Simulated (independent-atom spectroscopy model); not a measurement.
**Simulated characterisation of Ca₂CrN₃**

Density 3.498 g/cm³ (from a cell in the Crystallography Open Database); formula mass 174 g/mol; mass fractions Ca 46.0 %, Cr 29.9 %, N 24.1 %.

**Microprobe k-ratios.** k-ratios are calculated against notional pure-element standards by Monte Carlo with 8000 tracks; absorption is included, secondary fluorescence is not, and H to Be give no line. Absorption of lines under 1 keV comes from tables that are poor there, so their k-ratios are uncertain by tens of per cent; lines near an edge of the matrix are ill-defined too.

Beam 20 keV at normal incidence, take-off angle 52.5°.

```
 line  mass share (%)  k-ratio  k / mass fraction  escaping fraction  mean depth (nm)
Ca Kα            46.0    0.457               0.99               0.95              760
Cr Kα            29.9    0.257               0.86               0.92              700
 N Kα            24.1   0.0322               0.13               0.06              910
```

**Electron backscattering and penetration.** Simulated by single-scattering Monte Carlo in a thick homogeneous target (6000 tracks per energy, so values carry statistical noise): Dirac partial-wave elastic cross sections of free atoms and continuous slowing down by the Joy-Luo formula, without straggling or secondary electrons. Tracks are followed down to 3 % of the beam energy or 100 eV, whichever is larger.

Beam tilt 30° from the normal.

```
beam (keV)  backscatter coefficient  mean exit energy / beam energy  depth holding 99 % of tracks (nm)  median deposition depth (nm)  radius holding 90 % of exits (nm)
        20                     0.24                            0.65                               2400                           780                               1600
        25                     0.23                            0.66                               3500                          1200                               2200
        30                     0.25                            0.66                               4700                          1600                               3200
```

Of two timed runs behind this (inputs of 12 atoms), the shorter took 1.1 s of wall time and the longer 2.9 s, on one thread of Intel Xeon at 2.6 GHz (Ice Lake). The hosts were shared, so the times are rough.
